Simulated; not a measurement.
# Ge2Pt3 and its competing phases

The calculation used an electronic-structure code, DFT PBE, scalar-relativistic, plane waves, PAW. All cells share a 420 eV cutoff and Γ-centred k meshes spaced at most about 0.3 Å⁻¹ (about 0.25 or finer for metals, 2π included). No spin polarisation.

Energies over the elements count from the elements' standard structures at the same level, with no fitted energy shifts.

All energies are static (0 K, no zero-point motion). Spin–orbit coupling, which can matter for Pt, is left out.

The competitors are the elements and 6 reference phases of this chemical system (from databases or known types: Ge2Pt, Ge2Pt3, Ge3Pt2, GePt, GePt2, GePt3), relaxed at the same level; other known phases may be missing.

The candidate was reached from: random cell.

```yaml
crystal:
  lattice:
    - [4.94265, 0.00000, 0.00000]
    - [0.00000, 4.94265, 0.00000]
    - [0.00000, 0.00000, 5.14234]
  atoms:
    - { symbol: Ge, position: [0.50000, 0.50000, 0.25706] }
    - { symbol: Ge, position: [0.50000, 0.50000, 0.74294] }
    - { symbol: Pt, position: [0.00000, 0.50000, 0.50000] }
    - { symbol: Pt, position: [0.50000, 0.00000, 0.50000] }
    - { symbol: Pt, position: [0.00000, 0.00000, 0.50000] }
```

Question: Where does it stand against these competitors?

Answer: Not the lowest form: another structure of the same formula lies lower. Its formation energy is 0.525 eV/atom. The lowest competing phase at this composition is this:

```json
{"phase": "Ge2Pt3", "space group": "Pnma (No. 62)", "source": "COD", "share of atoms": "1.0000", "ΔE_f (eV/atom)": "-0.425"}
```

The candidate lies 0.95 eV/atom above this phase. The candidate matches no cell in the subsets of the Crystallography Open Database and the Materials Project at hand. A phase this far over the hull is unlikely to be made. It holds Ge–Ge chains (shortest 2.50 Å).
